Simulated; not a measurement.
# rocksalt-structured AcBi

Method: PBE, scalar-relativistic; no spin polarisation; PAW, 600 eV, Γ-centred 10×10×10 mesh, 0.05 eV Gaussian smearing. The datasets are the program's generated set soft_2.

```yaml
crystal:
  lattice:
    - [0.00000, 3.45076, 3.45076]
    - [3.45076, 0.00000, 3.45076]
    - [3.45076, 3.45076, 0.00000]
  atoms:
    - { symbol: Ac, position: [0.50000, 0.50000, 0.50000] }
    - { symbol: Bi, position: [0.00000, 0.00000, 0.00000] }
```

This is a trial structure made by placing the elements on a prototype's sites, so it needn't be the stable form.

The cell is relaxed to zero pressure at this level.

The cell has space group Fm-3m (read at 0.01 Å). In it the stress is -0.01, -0.01, -0.01, 0.00, 0.00, 0.00 GPa and the largest force component 0.000 eV/Å. Each change below starts from this cell, without further relaxation. Stress is in GPa, positive in compression, in the order xx, yy, zz, yz, xz, xy; energies are counted from the cell above and are free energies with the smearing's entropy, which match forces and stress in a metal.

One atom was moved along a Cartesian axis, and these forces appeared. Which atom, and about how far?
```tsv
atom	Fx (eV/Å)	Fy	Fz
Ac1	0.000	0.000	0.133
Bi2	0.000	0.000	-0.133
```

Atom 2 (Bi) is moved by 0.05 Å along z; the energy changes by 3.3 meV per cell. Moving the other atom the opposite way is the same thing.

One atom was moved along a Cartesian axis, and these forces appeared. Which atom, and about how far?
| atom | Fx (eV/Å) | Fy | Fz |
| --- | --- | --- | --- |
| Ac1 | -0.133 | 0.000 | 0.000 |
| Bi2 | 0.133 | 0.000 | 0.000 |

Atom 1 (Ac) is moved by 0.05 Å along x; the energy changes by 3.3 meV per cell. Moving the other atom the opposite way is the same thing.

What stress follows from an engineering strain of 3 % in yz, atoms carried along?

-0.01, -0.01, -0.01, -0.48, 0.00, 0.00 GPa; the energy changes by 3.7 meV per cell.
The change of the stress over the strain gives a clamped-atom stiffness of about 16.0 GPa for this component.
In a harmonic crystal the energy would rise by V(½Cε² − σ₀ε), with σ₀ the stress of the unstrained cell, = 3.7 meV, which matches.

A single strain component, atoms carried along, gave the stress -1.89, -0.24, -0.24, 0.00, 0.00, 0.00. Which component, and about how large?

An engineering strain of 2 % in xx; the energy changes by 10.1 meV per cell.

All atoms and the cell are disturbed at random:
```xyz
2
Lattice="-0.1118 3.4657 3.4264 3.3705 -0.0399 3.3545 3.3708 3.3941 -0.0402" Properties=species:S:1:pos:R:3 pbc="T T T"
Ac    3.3612    3.4208    3.4766
Bi   -0.0464   -0.0108   -0.1062
```
Give the energy change, the stress and the forces.

103.0 meV per cell; stress 0.99, -0.04, 3.42, -0.24, 0.16, 0.50 GPa.
| atom | Fx (eV/Å) | Fy | Fz |
| --- | --- | --- | --- |
| Ac1 | -0.229 | -0.044 | -0.789 |
| Bi2 | 0.229 | 0.044 | 0.789 |

All atoms and the cell are disturbed at random:
```xyz
2
Lattice="0.0302 3.4175 3.4098 3.4132 -0.0134 3.4534 3.4156 3.4635 -0.0158" Properties=species:S:1:pos:R:3 pbc="T T T"
Ac    3.3449    3.4517    3.4434
Bi    0.0847   -0.0179   -0.0197
```
Give the energy change, the stress and the forces.

63.1 meV per cell; stress 3.15, 0.20, 0.43, 0.26, -0.01, -0.04 GPa.
```tsv
atom	Fx (eV/Å)	Fy	Fz
Ac1	0.638	-0.080	-0.095
Bi2	-0.638	0.080	0.095
```

Spin–orbit coupling, which matters for such heavy elements, is left out.

Timing: 7 timed runs behind this (PBE single point; inputs of 2 atoms) took 7.1 to 65 s of wall time each (median 15 s), on 2 threads (processor not recorded). The program was a development build.
